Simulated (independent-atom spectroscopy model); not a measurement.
**Angle-resolved photoemission from 3.8 nm Ti on Si**

Calculated: angle-resolved photoelectron peak ratio of a uniform film on a substrate, with effective attenuation lengths from TPP-2M inelastic mean free paths (nominal band gaps) corrected for elastic scattering by the single-scattering albedo, Dirac-Hartree-Slater cross sections, magic-angle geometry in the dipole approximation. Angles are from the surface normal. Film Ti (4.38 g/cm³) on Si (2.33 g/cm³), photon energy 9251.7 eV, peaks Ti 1s (film) and Si 1s (substrate).

Attenuation lengths: 6.45 nm for the film peak in the film, 10.5 nm for the substrate peak in the film and 12.1 nm in the substrate.

The ratio is R = R∞·[1 − exp(−d/(L_f cos θ))]/exp(−d/(L_s cos θ)), with L_f and L_s the first two lengths and R∞ = 3.171 the ratio of the bulk signals, which holds the third.

```
emission angle (°)  film/substrate ratio
                 0                  2.03
                10                  2.06
                20                  2.17
                30                  2.38
                40                  2.73
                45                  3.00
                50                  3.35
                55                  3.83
```
